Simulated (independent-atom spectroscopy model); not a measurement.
**X-ray reflectivity of VO₂ / GaN**

Simulated: specular X-ray reflectivity by Parratt recursion with Névot-Croce roughness and Henke factors; no beam divergence or background; θ is the grazing angle of incidence, not 2θ. Photon energy 17479.3 eV; layers from the top.

| layer | density (g/cm³) | thickness (nm) | roughness of its top (nm) |
| --- | --- | --- | --- |
| VO₂ | 4.2 | 46.3 | 0.46 |
| GaN | 6.15 | substrate | 0.79 |

| θ (°) | log₁₀ R |
| --- | --- |
| 0.06 | -0.01 |
| 0.07 | -0.01 |
| 0.08 | -0.01 |
| 0.09 | -0.01 |
| 0.1 | -0.01 |
| 0.11 | -0.02 |
| 0.12 | -0.03 |
| 0.13 | -0.05 |
| 0.14 | -0.45 |
| 0.15 | -0.55 |
| 0.16 | -0.41 |
| 0.17 | -1.48 |
| 0.18 | -1.29 |
| 0.19 | -1.17 |
| 0.2 | -1.98 |
| 0.21 | -1.90 |
| 0.22 | -1.57 |
| 0.23 | -1.93 |
| 0.24 | -2.65 |
| 0.25 | -2.03 |
| 0.26 | -1.99 |
| 0.27 | -2.49 |
| 0.28 | -2.77 |
| 0.29 | -2.30 |
| 0.3 | -2.34 |
| 0.31 | -2.84 |
| 0.32 | -2.98 |
| 0.33 | -2.58 |
| 0.34 | -2.62 |
| 0.35 | -3.08 |
| 0.36 | -3.23 |
| 0.37 | -2.85 |
| 0.38 | -2.86 |
| 0.39 | -3.25 |
| 0.4 | -3.48 |
| 0.41 | -3.11 |
| 0.42 | -3.07 |
| 0.43 | -3.39 |
| 0.44 | -3.70 |
| 0.45 | -3.37 |

The reflectivity stays below one half from 0.14° on. Away from its ends the grid shows 9 minima deeper than 0.02 in log₁₀ R, and log₁₀ R is -3.4 at 0.45°.
